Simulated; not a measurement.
Input:

Ga2O3:
```
CELL_PARAMETERS angstrom
      2.50050     1.44367     4.48296
     -2.50050     1.44367     4.48296
      0.00000    -2.88733     4.48296
ATOMIC_POSITIONS crystal
  Ga 0.85572 0.85572 0.85572
  Ga 0.14428 0.14428 0.14428
  Ga 0.64428 0.64428 0.64428
  Ga 0.35572 0.35572 0.35572
  O  0.75000 0.44722 0.05278
  O  0.25000 0.55278 0.94722
  O  0.05278 0.75000 0.44722
  O  0.94722 0.25000 0.55278
  O  0.44722 0.05278 0.75000
  O  0.55278 0.94722 0.25000
```

This is the PBEsol-relaxed structure.

Problem. All from DFT-PBEsol with PAW potentials, unless another level is named. Give the Born charges (a third of the trace).

Solution. Ga +3.29, O -2.19 e.

Problem. Give the electronic dielectric constant ε∞ (DFPT).

Solution. 4.48 (xx = yy), 4.34 (zz).

Space group R-3c (corundum). Symmetry was held in the PBEsol relaxation. Scalar-relativistic: spin–orbit coupling is off unless named, which matters more the heavier the elements.

Potentials: the earlier of the program's two PAW sets. The files were generated under PBE; for other functionals the program regenerates the frozen cores, and for LDA and PBEsol the local potential too.
